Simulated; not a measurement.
**How far is this Y3F2 from the hull?**

Level of theory: DFT PBE, scalar-relativistic, plane waves, PAW. All cells share a 420 eV cutoff and Γ-centred k meshes spaced about 0.3 Å⁻¹ or finer (0.25 for metals, 2π included). No spin polarisation.

The zero of energy is the elements' standard structures at the same level (F₂ as a molecule); no fitted shifts are applied.

These are static total energies at zero pressure. In Y3F2 I4/mmm an odd number of electrons in the primitive cell allows no gap without spin; a larger cell or a magnetic state could open one. A magnetic state wasn't ruled out in cells without spin, among them Y3F2 I4/mmm.

The competitors are the elements and 1 reference phase of this chemical system (from databases or known types: YF3), relaxed at the same level; other known phases may be missing.

The candidate was reached from: a cell proposed by chemical analogy.

```
Y F
1.0
    -1.83263    1.83263    8.43874
     1.83263   -1.83263    8.43874
     1.83263    1.83263   -8.43874
Y F
3 2
Direct
  0.34297 0.34297 0.00000
  0.65703 0.65703 0.00000
  0.00000 0.00000 0.00000
  0.25000 0.75000 0.50000
  0.75000 0.25000 0.50000
```

**Question.** Into what would it decompose?

**Answer.** Its formation energy is -2.043 eV/atom. The lowest competing mixture at this composition is this:

```tsv
phase	space group	source	share of atoms	ΔE_f (eV/atom)
Y	-	element	0.4667	0.000
YF3	Pnma (No. 62)	COD	0.5333	-4.114
```

The mixture lies at -2.194 eV/atom, and the candidate lies 151 meV/atom above it. The candidate matches no cell in the subsets of the Crystallography Open Database and the Materials Project at hand. It is metastable at best. Phonons aren't part of this comparison.
